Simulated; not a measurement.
KNbO₃:
```
KNbO3
1.0
    0.00000     2.89686    -2.91530
    0.00000     2.89686     2.91530
    3.98226     0.00000     0.00000
K Nb O
1 1 3
Direct
  0.49045   0.50955   0.50000
  0.00617   0.99383   0.00000
  0.97186   0.54003   0.00000
  0.45997   0.02814   0.00000
  0.96354   0.03646   0.50000
```

Relaxed with PBE. Special points in fractions of this cell's reciprocal vectors: Γ (0.000, 0.000, 0.000); Y (-0.500, 0.500, 0.000); C0 (-0.497, 0.503, 0.000); Σ0 (0.497, 0.497, 0.000); Z (0.000, 0.000, 0.500); A0 (0.497, 0.497, 0.500); E0 (-0.497, 0.503, 0.500); T (-0.500, 0.500, 0.500); S (0.000, 0.500, 0.000); R (0.000, 0.500, 0.500).

### Question
List the band energies nearest the valence-band maximum at these points for PBE (plane waves, PAW).

### Answer
In eV from the valence-band maximum; about four levels below and three above (degenerate sets whole), none deeper than 8.9 eV; points with the same levels are listed once.

| k | below | above |
|---|---|---|
| Γ | -1.32 -1.20 -1.04 -0.86 | 2.24 2.74 2.76 |
| Y | -1.38 -1.28 -1.23 -0.23 | 4.24 4.41 5.07 |
| Z | -1.82 -1.63 -1.45 -1.28 | 2.81 4.19 4.58 |
| A0 | -3.59 -0.20 -0.04 0.00 | 5.04 5.15 5.40 |
| S | -1.84 -1.84 -1.46 -1.32 -0.94 | 2.56 4.30 4.34 |
| R | -1.46 -1.36 -1.33 -0.04 | 4.35 4.38 5.20 |

Space group Amm2. The first step of the workflow began from a Materials Project structure, measured or hypothetical; the Crystallography Open Database files this formula in space group No. 38, but the cells were not matched. Its standing as an ambient phase is unchecked. The PBE relaxation kept the symmetry of its start; whether a distortion lowers the energy is not shown. The run is not spin-polarised. Spin–orbit coupling is left out wherever it is not named.

Potentials: the later of the program's two PAW sets.
